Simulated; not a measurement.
With PBEsol in a plane-wave PAW code, MoN in the rock salt structure (Fm-3m) relaxes to a = 4.292 Å. Mo has 6 nearest neighbours from 2.15 Å (octahedral); N has 6 nearest neighbours from 2.15 Å (octahedral). Against the elements it lies at -0.20 eV/atom, with no fitted shifts.

Electronic character: metallic (no gap). Gap from PBEsol with spin–orbit coupling: none (metallic).

An equation-of-state fit gives a bulk modulus of 359 GPa. The relaxed-ion elastic constants in GPa are C11 = 648, C12 = 215, C44 = -39.8. The highest mode at Γ lies at 192 cm⁻¹.

The first step of the workflow began from a Materials Project structure, measured or hypothetical; the Crystallography Open Database copy checked does not list it. COD files the formula under space group No. 186, so this cell is another polymorph or a model. Whether it is the stable phase at ambient conditions was not checked. The cell was relaxed with PBEsol under the symmetry of its start. At this level the phase is mechanically unstable. No spin polarisation was allowed. With an odd number of electrons in the cell and no spin polarisation, the count alone makes it a metal. As this level gives no gap, shear constants depend on the k-mesh and smearing (Fermi–Dirac, 0.1 eV here). As this level gives no gap, phonon frequencies hold no LO–TO term and depend on the k-mesh and smearing (Fermi–Dirac, 0.1 eV here). On the denser mesh and wider smearing of the elastic run this cell carries a stress of 0.5 GPa. The references are the lowest solids computed at this level, not always the standard phases (solids in place of the gases). Spin–orbit coupling is left out wherever it is not named.

Potentials: the earlier of the program's two PAW sets. The files were generated under PBE; for other functionals the program regenerates the frozen cores, and for LDA and PBEsol the local potential too.
